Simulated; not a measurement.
SiS₂ in space group Ibam (No. 72; S on 8j, Si on 4a) at seven volumes, PBE (plane waves, PAW), shape and atoms relaxed at each. The stress tolerance was 0.05 GPa, so the small pressures are too rough for fitting an equation of state. One gap is withheld.

```
V (Å³/atom)  P (GPa)  gap on the k-mesh (eV)
-----------  -------  ----------------------
30.149          0.17                    3.03
31.143          0.09                    3.06
32.137          0.05                    3.09
33.131          0.00                    3.11
34.125          0.00                    3.14
35.119         -0.05                    3.16
36.113         -0.07                       ?
```

Problem. Fit the shown gaps and predict the withheld one.

Solution. A parabola in y = ln(V/V₀), with the reference volume V₀ = 33.400 Å³/atom, gives E_g = 3.12 + (0.8)y + (-1)y² eV; at y = 0.0781 that is 3.18 eV. The run gave 3.18 eV.

The PBE relaxation kept the symmetry of its start. The volume lies over 15 % above that of the usual cell of this phase: another minimum, or an error of the functional. A crystal of weakly bound chains computed without a dispersion correction: the cell and the soft elastic constants depend strongly on that.

Potentials: the later of the program's two PAW sets.
